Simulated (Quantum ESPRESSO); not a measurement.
```
CELL_PARAMETERS angstrom
      4.14121     0.00000     0.00000
      0.00000     4.14121     0.00000
      0.00000     0.00000     4.14121
ATOMIC_POSITIONS crystal
  Sr 0.50000 0.50000 0.50000
  Hf 0.00000 0.00000 0.00000
  O  0.00000 0.50000 0.00000
  O  0.50000 0.00000 0.00000
  O  0.00000 0.00000 0.50000
```
Geometry: a computed entry of the Materials Project; it was not checked against measured cells. It is SrHfO3 in Pm-3m; whether this form has been observed was not checked. Stability against distortions was not tested. The run has no spin polarisation.

With PBE (a modified build of Quantum ESPRESSO; gradients by PAW reconstruction on its ground state; JTH PAW datasets, 22.5 Ha):

```
quantity         PBE
------------  ------
Vzz O (a.u.)  -0.156
```

Cores are frozen. Against all-electron runs on small test molecules, this scheme's |Vzz| missed by −2 to +6 % on O.

**Question.** What does the LDA, on its own JTH datasets and the same geometry, give?

**Answer.** 
```json
[
 {"quantity": "Vzz O (a.u.)", "LDA": "-0.189", "LDA − PBE": "-0.033"}
]
```
